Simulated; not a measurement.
Relaxed Bi₂Te₃ (Bi2Te3 type, space group R-3m):

```
Bi2Te3
1.0
    2.15783     1.24582     9.87406
   -2.15783     1.24582     9.87406
    0.00000    -2.49164     9.87406
Bi Te
2 3
Cartesian
  0.00000   0.00000  11.87027
  0.00000   0.00000  17.75190
  0.00000   0.00000   0.00000
  0.00000   0.00000   6.14379
  0.00000   0.00000  23.47838
```

In this cell atom 1 (Bi, nearest neighbour Te at 3.036 Å; its periodic images, 4.32 Å or more away, move with it) is moved by s along Cartesian z, unit vector (0.000, 0.000, 1.000); all other atoms and the cell stay fixed.

The numbers are results of PBEsol-D3(BJ) (plane waves to 420 eV, PAW, scalar-relativistic), not measurements. k mesh 7×7×7 (Γ-centred), Fermi-Dirac smearing 0.05 eV. The energy includes the smearing's −TS. Bi2Te3 was relaxed with its symmetry unable to fall. Spin-orbit coupling is left out, though Bi and Te are heavy. The PAW data are the program's earlier set. The zero of ΔE is the undisplaced structure.

**Question.** Estimate the ΔE (meV/cell) for s (Å) = -0.300, -0.240, -0.180, -0.120, -0.060, 0.120, 0.180, 0.240.

**Answer.** 
```json
[
 {"s (Å)": "-0.300", "ΔE (meV/cell)": "329"},
 {"s (Å)": "-0.240", "ΔE (meV/cell)": "213"},
 {"s (Å)": "-0.180", "ΔE (meV/cell)": "120"},
 {"s (Å)": "-0.120", "ΔE (meV/cell)": "54"},
 {"s (Å)": "-0.060", "ΔE (meV/cell)": "13"},
 {"s (Å)": "0.120", "ΔE (meV/cell)": "55"},
 {"s (Å)": "0.180", "ΔE (meV/cell)": "124"},
 {"s (Å)": "0.240", "ΔE (meV/cell)": "220"}
]
```

(For displaced atoms, the force is minus the slope of the energy, and its curvature is a force constant, which sets phonon frequencies.)
